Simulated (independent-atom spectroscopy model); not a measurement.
**X-ray reflectivity of SnO₂ / Fe / Al₂O₃**

Model calculation of the specular X-ray reflectivity by Parratt recursion with Névot-Croce roughness and Henke factors; no beam divergence or background; θ is the grazing angle of incidence, not 2θ. Photon energy 17479.3 eV; layers from the top.

| layer | density (g/cm³) | thickness (nm) | roughness of its top (nm) |
| --- | --- | --- | --- |
| SnO₂ | 6.31 | 1.92 | 0.23 |
| Fe | 7.32 | 8.14 | 0.64 |
| Al₂O₃ | 3.95 | substrate | 0.94 |

```
θ (°)  log₁₀ R
 0.09    -0.01
 0.13    -0.03
 0.17    -0.27
 0.21    -0.81
 0.25    -1.83
 0.29    -2.38
 0.33    -2.19
 0.37    -2.43
 0.41    -2.99
 0.45    -3.51
 0.49    -3.33
 0.53    -3.32
 0.57    -3.56
 0.61    -3.87
 0.65    -3.94
 0.69    -3.90
 0.73    -3.96
 0.77    -4.09
 0.81    -4.22
 0.85    -4.29
 0.89    -4.34
 0.93    -4.43
 0.97    -4.53
 1.01    -4.63
 1.05    -4.71
 1.09    -4.79
 1.13    -4.88
 1.17    -4.97
 1.21    -5.06
 1.25    -5.14
 1.29    -5.22
 1.33    -5.30
 1.37    -5.38
 1.41    -5.46
 1.45    -5.53
 1.49    -5.60
 1.53    -5.68
 1.57    -5.75
 1.61    -5.82
 1.65    -5.89
```

The reflectivity stays below one half from 0.21° on. Away from its ends the grid shows 3 minima deeper than 0.02 in log₁₀ R, and log₁₀ R is -5.9 at 1.65°.
